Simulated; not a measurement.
Consider the following.

Starting cell, Al₂Cu (Al2Cu type, space group I4/mcm):

```xyz
6
Lattice="-3.0297 3.0297 2.4370 3.0297 -3.0297 2.4370 3.0297 3.0297 -2.4370" Properties=species:S:1:pos:R:3 pbc="T T T"
Al     0.9591     3.9888     0.0000
Al     0.9591     2.0706     2.4370
Al     2.0706     0.9591     0.0000
Al     2.0706    -0.9591     2.4370
Cu     0.0000     0.0000     1.2185
Cu     0.0000     0.0000     3.6555
```

In each cell atom 1 (Al, nearest neighbour Cu at 2.587 Å; its periodic images, 4.9 Å or more away, move with it) moves by s·(1.000, 0.000, 0.000) (along Cartesian x), the rest being held.

The numbers are results of PBE (plane waves to 420 eV, PAW, scalar-relativistic), not measurements. k mesh 10×10×10 (Γ-centred), Fermi-Dirac smearing 0.05 eV. E stands for the smeared free energy. With partly filled bands, energies and forces of such displacements shift with the k mesh and the smearing. Al2Cu is run without spin polarisation. Al2Cu was relaxed with its symmetry unable to fall. The PAW data are the program's earlier set. ΔE is measured from the undisplaced structure.

The scan covers s from -0.780 to 0.780 Å in 11 points.

Is this a single well or a double well?

A single well with its minimum at or next to zero displacement.

Is the energy the same for displacements of ±0.780 Å, and if not, which side lies higher?

Not even: the positive side lies higher at ±0.780 Å. With its periodic images moving along, the atom's site symmetry in this cell is mm2.

What is the energy change at s = 0.780 Å?

2292 meV/cell.

What is the force constant k = d²E/ds² of this move at s = 0?

5.25 eV/Å².

(For displaced atoms, the force is minus the slope of the energy, and its curvature is a force constant, which sets phonon frequencies.)
